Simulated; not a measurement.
RaS (zincblende structure)

Computed with an electronic-structure code (plane waves, PAW, 600 eV cutoff): r²SCAN, scalar-relativistic, no spin polarisation, Γ-centred 6×6×6 mesh, 0.05 eV Gaussian smearing; PAW files: the program's generated set soft_2.

Space group F-43m (No. 216). a = 7.244 Å, b = 7.244 Å, c = 7.244 Å, α = 90.00°, β = 90.00°, γ = 90.00°
| atom | site | symmetry | x | y | z |
| --- | --- | --- | --- | --- | --- |
| Ra | 4a | -43m | 0.0000 | 0.0000 | 0.0000 |
| S | 4d | -43m | 0.2500 | 0.2500 | 0.7500 |

This is a trial structure: the heavier alkaline earths' oxides and chalcogenides take the rock-salt structure.

The cell above was scaled in volume, its shape and atoms being fixed by the lattice's symmetry. Energies are counted from the cell above.

Cell and atoms are those of this level's equilibrium.

| V (Å³/atom) | ΔE (meV/atom) | P from the stress (GPa) |
| --- | --- | --- |
| 45.619 | 6.74 | 1.18 |
| 46.569 | 1.63 | 0.56 |
| 47.519 | 0.00 | 0.00 |
| 48.470 | 1.52 | -0.50 |
| 49.420 | 5.90 | -0.96 |
| 50.846 | 17.20 | -1.57 |

**Question.** Do the energies and the pressures agree? Compare −ΔE/ΔV between neighbouring points (1 meV/Å³ = 0.1602 GPa) with the mean of their pressures.

**Answer.** 
```json
{"interval (Å³/atom)": "45.62 to 46.57", "−ΔE/ΔV (GPa)": "0.9", "mean P (GPa)": "0.9"}
{"interval (Å³/atom)": "46.57 to 47.52", "−ΔE/ΔV (GPa)": "0.3", "mean P (GPa)": "0.3"}
{"interval (Å³/atom)": "47.52 to 48.47", "−ΔE/ΔV (GPa)": "-0.3", "mean P (GPa)": "-0.3"}
{"interval (Å³/atom)": "48.47 to 49.42", "−ΔE/ΔV (GPa)": "-0.7", "mean P (GPa)": "-0.7"}
{"interval (Å³/atom)": "49.42 to 50.85", "−ΔE/ΔV (GPa)": "-1.3", "mean P (GPa)": "-1.3"}
```
They differ by 0.01 GPa at most.

**Question.** What do the two routes give for V0, B0 and B0′?

**Answer.** A third-order Birch–Murnaghan fit of the energies: V0 = 47.52 Å³/atom, B0 = 27 GPa, B0′ = 4.1. A polynomial of P in ln V, with B = −dP/d ln V at P = 0: V0 = 47.52 Å³/atom, B0 = 27 GPa, B0′ = 4.0.

B0·V0 = 26.5 GPa × 47.52 Å³ = 7.87 eV/atom sets the scale: near the minimum ΔE ≈ ½ B0 V0 x², with x = V/V0 − 1, and a pressure of 0.27 GPa squeezes the volume by about 1 %. At the ends of the curve: x = −4.0 % predicts 6.3 meV/atom and the run gives 6.7; x = +7.0 % predicts 19.3 meV/atom and the run gives 17.2. The lopsidedness is anharmonic: atoms resist being pushed together more than being pulled apart.

These numbers lack spin–orbit coupling.

Run times: 6 of the runs behind this (r2SCAN single point; inputs of 2 atoms) needed 4.6 to 29 s of wall time each (median 4.8 s), on 2 threads of Arm Neoverse V2. Launch command: `dft run input.yaml --threads 2 --pin off --max-ram 3072MiB --backend cpu --events-out ev --progress --plain --runs-dir out`. The hosts were shared, and the program was a development build.
